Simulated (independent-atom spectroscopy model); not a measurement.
# Y₃SiCuS₇: photoelectron survey

Material: Y₃SiCuS₇, density 3.975 g/cm³ (from a DFT-relaxed cell). Simulated survey. Each area is atoms × Dirac-Hartree-Slater cross section × dipole angular factor (unpolarised light) × TPP-2M mean free path, with flat transmission and tabulated elemental binding energies, so there are no chemical shifts. The TPP-2M gap parameter is set to 0, which shortens the paths if the solid is an insulator. At this photon energy non-dipole terms are ignored and TPP-2M is extrapolated. Listed are full shells bound by more than 14 eV, with kinetic energy above 150 eV and area above 1 % of the strongest (a doublet is listed only if both partners pass the cuts on binding and kinetic energy, and then whole if its stronger partner passes 1 %); Auger lines and the 2s levels of N, O and F are left out, and shallow levels are bands in real solids.

Input settings:

```yaml
task: "xps"
elements: ["Y", "Si", "Cu", "S"]
counts: [3, 1, 1, 7]
density: 3.975   # g/cm^3
photon_energy: 9251.7   # eV
source_analyser_angle: 60   # deg
valence_electrons: 66
tpp_gap_parameter: 0.0   # eV
```

Conditions: photon energy 9251.7 eV, 60° between source and analyser.

Peaks as binding energy (eV) (assignment, relative intensity): 23.1 (Y 4p3/2, 1.3), 24.4 (Y 4p1/2, 0.71), 43.8 (Y 4s, 2.0), 122.5 (Cu 3s, 1.5), 155.8 (Y 3d5/2, 1.0), 157.7 (Y 3d3/2, 0.72), 162.5 (S 2p3/2, 1.0), 163.6 (S 2p1/2, 0.54), 230.9 (S 2s, 8.5), 298.8 (Y 3p3/2, 9.7), 310.6 (Y 3p1/2, 5.5), 392.0 (Y 3s, 12.8), 932.7 (Cu 2p3/2, 4.5), 952.3 (Cu 2p1/2, 2.5), 1096.7 (Cu 2s, 9.7), 1839.0 (Si 1s, 9.2), 2080.0 (Y 2p3/2, 54.4), 2156.0 (Y 2p1/2, 30.5), 2373.0 (Y 2s, 60.2), 2472.0 (S 1s, 100.0), 8979.0 (Cu 1s, 9.7).

Q: How do the shares of the listed intensity compare with the atomic fractions?

A: Y: 54.8 % of the intensity, 25.0 % of the atoms; S: 33.8 % of the intensity, 58.3 % of the atoms; Cu: 8.6 % of the intensity, 8.3 % of the atoms; Si: 2.8 % of the intensity, 8.3 % of the atoms. Subshell cross sections and mean free paths differ from peak to peak.
